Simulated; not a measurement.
SiH8N2F6 in space group P6_3mc (No. 186; Pearson symbol hP34) under volume change, DFT-LDA with PAW potentials, shape and atoms relaxed at each volume.

```tsv
V (Å³/atom)	E − E(relaxed) (meV/atom)	P (GPa)	gap on the k-mesh (eV)
6.574	9.2	5.04	7.79
6.791	3.8	3.00	7.58
7.008	0.9	1.35	7.38
7.225	0.0	0.00	7.19
7.441	0.8	-1.07	7.01
7.658	2.8	-1.93	6.85
7.875	5.8	-2.58	6.70
```

**Question.** What does a third-order Birch–Murnaghan fit give for V₀, B₀ and B′?

**Answer.** V₀ = 7.23 Å³/atom, B₀ = 39.7 GPa, B′ = 6.3.

**Question.** How does the gap respond to pressure near equilibrium?

**Answer.** dE_g/d ln V ≈ -6.1 eV, so dE_g/dP = −(dE_g/d ln V)/B₀ ≈ 150 meV/GPa (for the gap sampled on this mesh).

The workflow started from a Materials Project entry (that database holds measured and hypothetical structures alike); the Crystallography Open Database files this formula in space group No. 186, but the cells were not matched. Whether it is the stable phase at ambient conditions was not checked. The cell was relaxed with LDA under the symmetry of its start. At this level the phase is dynamically unstable (imaginary phonons). The volume lies over 15 % below that of the usual cell of this phase: another minimum, or an error of the functional. The compound is ammonium hexafluorosilicate, a salt of NH₄⁺ and SiF₆²⁻ ions, computed here without a dispersion correction.

Potentials: the later of the program's two PAW sets.
